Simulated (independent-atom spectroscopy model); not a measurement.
Model calculation of the specular X-ray reflectivity by Parratt recursion with Névot-Croce roughness and Henke factors; no beam divergence or background; θ is the grazing angle of incidence, not 2θ. Photon energy 8047.8 eV (λ = 1.5406 Å).

Question: A film of Ni lies on MgO (density 3.58 g/cm³, roughness 0.41 nm). What thickness, density and surface roughness give this curve?

(θ (°), log₁₀ R): (0.070, 0.00), (0.090, 0.00), (0.110, -0.01), (0.130, -0.01), (0.150, -0.01), (0.170, -0.01), (0.190, -0.01), (0.210, -0.01), (0.230, -0.01), (0.250, -0.02), (0.270, -0.02), (0.290, -0.02), (0.310, -0.03), (0.330, -0.03), (0.350, -0.05), (0.370, -0.11), (0.390, -0.76), (0.410, -0.55), (0.430, -1.40), (0.450, -0.88), (0.470, -1.07), (0.490, -1.85), (0.510, -1.35), (0.530, -1.27), (0.550, -1.72), (0.570, -2.16), (0.590, -1.65), (0.610, -1.61), (0.630, -2.00), (0.650, -2.55), (0.670, -2.05), (0.690, -1.88), (0.710, -2.09), (0.730, -2.70), (0.750, -2.57), (0.770, -2.19), (0.790, -2.19), (0.810, -2.55), (0.830, -3.11), (0.850, -2.66)

Answer: The curve was made with thickness 41.7 nm, density 7.79 g/cm³ and roughness 0.44 nm. In a fit the fringe spacing fixes the thickness, the fringe contrast, and the critical angle where the film's is the higher one, the density, and the decay at high angle the roughness. Three successive clear minima on this grid, from 0.65° to 0.83°, give λ/(2Δsin θ) ≈ 49 nm without a refraction correction.
